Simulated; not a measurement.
NiTe (NiAs type, P6_3/mmc) is relaxed with the unnamed program at the PBEsol level (PAW). What lattice parameters of the conventional cell result?

a = 3.971 Å, c = 5.181 Å.

Is it a metal or does it have a gap at this level?

No gap at this level.

The workflow started from an entry of the Crystallography Open Database (COD). Whether it is the stable phase at ambient conditions was not checked. The cell was relaxed with PBEsol under the symmetry of its start; its stability against distortions is not shown here. The workflow began spin-polarised and lost its moments. Spin–orbit coupling is left out wherever it is not named.

Potentials: the later of the program's two PAW sets.
